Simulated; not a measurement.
GaP (rock salt, Fm-3m) is relaxed with the unnamed program at the PBEsol level (PAW). What lattice parameters of the conventional cell result?

a = 5.087 Å.

Is it a metal or does it have a gap at this level?

No gap at this level.

The start of the workflow was typed in or built on a structure type; neither database checked (COD, Materials Project) lists it. It is not the phase usual at ambient conditions (space group No. 216). The PBEsol relaxation kept the symmetry of its start; of distortions, only those at the zone centre were tested. Spin–orbit coupling is left out wherever it is not named.

Potentials: the earlier of the program's two PAW sets. The files were generated under PBE; for other functionals the program regenerates the frozen cores, and for LDA and PBEsol the local potential too.
